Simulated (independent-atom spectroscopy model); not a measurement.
Microprobe k-ratios of ScV₂Ga₄

Material: ScV₂Ga₄, density 6.592 g/cm³ (from a DFT-relaxed cell). Simulated microprobe data: single-scattering Monte Carlo (8000 tracks, Dirac elastic cross sections, Joy-Luo stopping), k-ratios against notional pure-element standards, absorption on the way out, no fluorescence or Coster-Kronig feeding. H to Be give no line.

Beam 25 keV at normal incidence, take-off angle 40°.

| line | mass share (%) | k-ratio | k / mass fraction | escaping fraction | mean depth (nm) |
| --- | --- | --- | --- | --- | --- |
| Sc Kα | 10.6 | 0.0997 | 0.94 | 0.83 | 610 |
| V Kα | 23.9 | 0.223 | 0.93 | 0.87 | 590 |
| Ga Kα | 65.5 | 0.631 | 0.96 | 0.96 | 500 |

Run: 1.1 s of CPU time on 1 thread of Intel(R) Xeon(R) Processor @ 2.60GHz (shared host), peak memory 0.87 GiB. The time includes the standards where they had not yet been cached.
